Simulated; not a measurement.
An input:

Input:
```yaml
crystal:
  lattice:
    - [0.0, 2.6489467505, 2.6489467505]
    - [2.6489467505, 0.0, 2.6489467505]
    - [2.6489467505, 2.6489467505, 0.0]
  atoms:
    - { symbol: Cd, position: [0.0, 0.0, 0.0] }
    - { symbol: F, position: [0.25, 0.25, 0.25] }
    - { symbol: F, position: [0.75, 0.75, 0.75] }
kpoints:
  mp_grid: { grid: [9, 9, 9] }
basis: { xc_grid: 2 }
hamiltonian:
  xc: lda
  pseudopotentials: { paw: { folder: ./paw }, kind: paw }
scf:
  occupations: { method: gaussian, width: 0.01 }
relax:
  f_tol: 0.002
  max_steps: 60
  cell: { stress_tol: 0.015 }
output: { eigenvalues: true }
```

### Question
How many symmetry operations and irreducible k-points will the run report?

### Answer
48 operations, 35 of 729 k-points.

### Question
With a cutoff of 420 eV, how many plane waves at Γ?

### Answer
725.

It took about 7 core-seconds (a rough figure) on shared server cores.

Space group Fm-3m (fluorite). The LDA relaxation kept the symmetry of its start.

Potentials: the earlier of the program's two PAW sets. The files were generated under PBE; for other functionals the program regenerates the frozen cores, and for LDA and PBEsol the local potential too.

The program is a plane-wave DFT code.
